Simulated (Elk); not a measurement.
An Elk run on ScHg with settings drawn from a wide range, so not all are converged; totals and levels move with the basis, and no second program has checked them. Method: DFT, Wu-Cohen GGA, all-electron APW+lo, Dirac cores, scalar-relativistic bands with second-variational spin-orbit coupling (Elk 11.2.3 with local patches). Elk's input is in atomic units.

Command: `OMP_NUM_THREADS=1 elk`

```
tasks
  0
  110
  115
  21

xctype
  26

rgkmax
  7

gmaxvr
  18

lmaxapw
  7

lmaxo
  5

lmaxi
  3

nrmtscf
  1

nempty
  6

epspot
  1e-06

epsengy
  1e-05

maxscl
  60

swidth
  0.004

stype
  1

lradstp
  4

mixtype
  3

hmaxvr
  4

nxoapwlo
  1

tforce
  .false.

spinorb
  .true.

sppath
  './'

avec
  6.74713442510 0.00000000000 0.00000000000
  0.00000000000 6.74713442510 0.00000000000
  0.00000000000 0.00000000000 6.74713442510

atoms
  2
  'Sc.in'
  1
  0.500000000000 0.500000000000 0.500000000000   0.000 0.000 0.000
  'Hg.in'
  1
  0.000000000000 0.000000000000 0.000000000000   0.000 0.000 0.000

ngridk
  10 10 10

plot1d
  8 30
  0.0000000000 0.0000000000 0.0000000000
  0.0000000000 0.5000000000 0.0000000000
  0.5000000000 0.5000000000 0.0000000000
  0.0000000000 0.0000000000 0.0000000000
  0.5000000000 0.5000000000 0.5000000000
  0.0000000000 0.5000000000 0.0000000000
  0.5000000000 0.5000000000 0.5000000000
  0.5000000000 0.5000000000 0.0000000000
```

Muffin-tin radii in the species files: Hg 2.66, Sc 2.28 bohr.

The geometry is COD entry 1522352, unchecked; take it as a test cell. The listed cell was then made from it by scaling, straining or moving an atom.

Task: What does the run give?

Result: It refused before any iteration.
```
Error(init0): requested spin-polarised run with spin-unpolarised
 exchange-correlation functional
```

Cost: the Elk run behind this (2 atoms in its input) lasted 0.03 s of wall time on one thread (processor not recorded).
